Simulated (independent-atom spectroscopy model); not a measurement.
Simulated: angle-resolved photoelectron peak ratio of a uniform film on a substrate, with effective attenuation lengths from TPP-2M inelastic mean free paths (nominal band gaps) corrected for elastic scattering by the single-scattering albedo, Dirac-Hartree-Slater cross sections, magic-angle geometry in the dipole approximation. Angles are from the surface normal. Film MgF₂ (2.81 g/cm³) on SiC (3.21 g/cm³), photon energy 5414.7 eV, peaks Mg 1s (film) and Si 1s (substrate).

Attenuation lengths: 9.09 nm for the film peak in the film, 8.05 nm for the substrate peak in the film and 5.94 nm in the substrate.

Question: The model is R = R∞·[1 − exp(−d/(L_f cos θ))]/exp(−d/(L_s cos θ)), with L_f and L_s the lengths of the film and substrate peaks in the film, and R∞ = 0.4830 the ratio of the two bulk signals. How thick is the film?

```
emission angle (°)  film/substrate ratio
                 0                0.0631
                10                0.0642
                20                0.0675
                30                0.0738
                40                0.0844
                45                0.0922
                50                 0.103
                55                 0.117
```

Answer: d = 1.1 nm. At normal emission 1 − exp(−d/L_f) = 0.114 and exp(−d/L_s) = 0.872, which gives R ≈ 0.0631.
